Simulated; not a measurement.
K₂Te (anti-fluorite), relaxed with PBE (plane waves, PAW): a = 8.2315 Å, b = 8.2315 Å, c = 8.2315 Å, α = 90.00°, β = 90.00°, γ = 90.00°.

| Quantity | Result |
|---|---|
| gap (eV) | 2.14 |
| ΔH_f (eV/atom) | -1.03 |

Q: The same phase is relaxed and computed with PBEsol in the same code. What are the cell and these values now?

A: a = b = c = 8.0922 Å, α = β = γ = 90.00°.

gap (eV): 2.16
ΔH_f (eV/atom): -1.00

Standing as an ambient phase not checked: K2Te, anti-fluorite. All cells were relaxed under the symmetry of their starts (and spin orders); stability against distortions was not tested throughout. Scalar-relativistic: spin–orbit coupling is off unless named, which matters more the heavier the elements.

Potentials: the later of the program's two PAW sets.

The program is a plane-wave DFT code.

Formation energies count from the lowest solids of the elements computed at the same level, not from gases.
